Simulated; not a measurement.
## MgNb₄VO₁₂, one structure, two calculations

Cell: a Materials Project structure (computed, not necessarily an observed phase), taken as it stands.

```
Mg Nb V O
1.0
     5.23709    0.00000    0.00000
     0.01722    5.60668    0.00000
     0.02831    0.74228    7.81685
Mg Nb V O
1 4 1 12
Direct
  0.49306 0.07117 0.27603
  0.00019 0.00827 0.99012
  0.50499 0.48149 0.51006
  0.00206 0.98262 0.51366
  0.49823 0.50844 0.98886
  0.00361 0.58326 0.28686
  0.69388 0.77587 0.41011
  0.89876 0.97013 0.73707
  0.68834 0.14993 0.05657
  0.80143 0.26666 0.41183
  0.19738 0.27357 0.93640
  0.60406 0.46689 0.73389
  0.37245 0.44271 0.23095
  0.80954 0.65111 0.05486
  0.18199 0.65013 0.52362
  0.30217 0.77457 0.93278
  0.13465 0.94180 0.23114
  0.31917 0.15155 0.51603
```

Atom numbers follow the list; atoms alike are taken as one site, whose name carries the number of the first.

First run. All values are calculated (DFT, PBE, plane waves and PAW, scalar-relativistic, collinear spin, 420 eV cutoff, Γ-centred 4×4×3 k-points, Fermi–Dirac smearing 0.02 eV), not measured. Start moments as typed (μB): 3 on each V, none on the rest.

| site | atom | V_zz (10²¹ V/m²) | η | m (μB) |
| --- | --- | --- | --- | --- |
| Nb2 | 2 | -5.71 | 0.89 | 0.01 |
| Nb3 | 3 | 1.57 | 0.59 | 0.07 |
| Nb4 | 4 | -1.31 | 0.76 | 0.06 |
| Nb5 | 5 | -5.40 | 0.90 | 0.04 |
| V | 6 | -2.71 | 0.51 | 1.90 |
| O7 | 7 | -3.42 | 0.20 | 0.00 |
| O8 | 8 | 1.71 | 0.54 | 0.00 |
| O10 | 10 | -3.53 | 0.57 | 0.00 |
| O12 | 12 | 1.56 | 0.81 | 0.00 |
| O13 | 13 | -3.27 | 0.62 | 0.00 |
| O14 | 14 | -2.67 | 0.47 | -0.01 |
| O15 | 15 | -2.47 | 0.65 | 0.00 |
| O17 | 17 | -3.11 | 0.17 | 0.00 |
| O18 | 18 | 3.01 | 0.44 | 0.01 |

Second run. The same atoms and settings, except that the mesh is 6×6×5 and the Fermi–Dirac smearing is 0.05 eV.

Problem. Given the first result, estimate the second.

Solution. 

```csv
site,atom,V_zz,η,change of V_zz,m (μB)
Nb2,2,-5.70,0.88,+0.01,0.01
Nb3,3,1.48,0.79,-0.09,0.06
Nb4,4,-1.34,0.89,-0.03,0.05
Nb5,5,-5.38,0.90,+0.02,0.04
V,6,-2.53,0.50,+0.18,1.90
O7,7,-3.42,0.19,0.00,0.00
O8,8,1.72,0.53,+0.01,0.00
O10,10,-3.53,0.57,0.00,0.00
O12,12,1.56,0.80,0.00,0.00
O13,13,-3.28,0.62,-0.01,0.00
O14,14,-2.67,0.47,0.00,-0.01
O15,15,-2.48,0.63,-0.01,0.00
O17,17,-3.12,0.16,-0.01,0.00
O18,18,3.00,0.44,-0.01,0.01
```

The largest change of V_zz is on V, from -2.71 to -2.53. In per cent, |V_zz| changes by 0 on Nb, -6 on V, 0 on O (all sites that start above 2). Where |V_zz| stays above 0.1, η moves most on Nb3, from 0.59 to 0.79. The table leaves out 4 of the 18 sites, with |V_zz| up to 2.52; their tensors move by 0.01 at most along any direction. The statements above cover all sites.

At this cell the PBE pressure is -5 GPa, so with PBE the cell would shrink if it were relaxed. The entry's cell may itself be off. The largest force is 0.5 eV/Å, so the atoms aren't at the calculated equilibrium and relaxing them would move these values. Without spin–orbit coupling (the program notes it for Nb) the gradients can shift by some per cent, and by up to a factor of two, as the program warns. Semilocal functionals can leave a metal where correlation in the d or f shell opens a gap in the real compound, and that would change the values at and beside Nb and V. All moments are parallel here, as the start or the cell imposes; many such compounds order antiparallel, where fields and spin densities carried over to other atoms largely cancel. The magnetic order is the one that the run reached from its start moments, not necessarily the measured one.

Run times: of two timed runs behind this (inputs of 18 atoms), the shorter needed 7.8 min of wall time and the longer 16 min, on 2 threads of Intel Xeon at 2.5 GHz (Skylake/Cascade Lake). Launch command: `dft run input.yaml --threads 2 --pin off --max-ram 5120MiB --backend cpu --events-out ev --progress --plain --runs-dir out`. The hosts were shared with other jobs. The program was a development build.
